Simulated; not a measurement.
A starting guess for TaTe:

```yaml
crystal:
  lattice:
    - [3.47658, 0.00000, 0.00000]
    - [0.00000, 3.47658, 0.00000]
    - [0.00000, 0.00000, 3.47658]
  atoms:
    - { symbol: Ta, position: [0.00000, 0.00000, 0.00000] }
    - { symbol: Te, position: [0.50000, 0.50000, 0.50000] }
```

### Question
What pressure does PBEsol (plane waves, PAW) find here?

### Answer
-11.5 GPa.

### Question
Cell and atoms are relaxed under the start's symmetry. What changes?

### Answer
The volume shrinks by 8.4 % and the energy changes by -69 meV/atom; space group Pm-3m. Structure at the end of this first relaxation, on a coarse k-mesh:
```yaml
crystal:
  lattice:
    - [3.37632, 0.00000, 0.00000]
    - [0.00000, 3.37632, 0.00000]
    - [0.00000, 0.00000, 3.37632]
  atoms:
    - { symbol: Ta, position: [0.00000, 0.00000, 0.00000] }
    - { symbol: Te, position: [0.50000, 0.50000, 0.50000] }
```

The start of the workflow was typed in or built on a structure type; neither database checked (COD, Materials Project) lists it. Whether it is the stable phase at ambient conditions was not checked. The PBEsol relaxation kept the symmetry of its start; whether a distortion lowers the energy is not shown. The run is not spin-polarised. Scalar-relativistic: spin–orbit coupling is off unless named, which matters more the heavier the elements.

Potentials: the later of the program's two PAW sets.
